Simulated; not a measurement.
BaF$_{2}$ (fluorite, Fm-3m) at seven volumes, plane-wave PAW r²SCAN, scaled uniformly. One row is withheld.

```
V (Å³/atom)  P (GPa)  gap on the k-mesh (eV)
-----------  -------  ----------------------
18.027             ?                       ?
18.621          4.38                    7.67
19.216          2.00                    7.54
19.810          0.00                    7.41
20.404         -1.68                    7.29
20.999         -3.10                    7.17
21.593         -4.29                    7.05
```

Fit the shown pressures and predict the withheld one.

P = (3/2)B₀(x^(7/2) − x^(5/2))[1 + (3/4)(B′ − 4)(x − 1)] with x = (V₀/V)^(2/3). Least squares on the six rows gives V₀ = 19.810 Å³/atom, B₀ = 61.1 GPa, B′ = 4.75. At V = 18.027, x = 1.0649 and P = 7.21 GPa. The run itself gave 7.20 GPa.

Do the same for the gap.

A parabola in y = ln(V/V₀) gives E_g = 7.41 + (-4.2)y + (0)y² eV; at y = -0.0943 the fit, before its coefficients are rounded, gives 7.80 eV. The run gave 7.81 eV.

Symmetry was held in the r²SCAN relaxation. Spin–orbit coupling is left out wherever it is not named.

Potentials: the later of the program's two PAW sets.
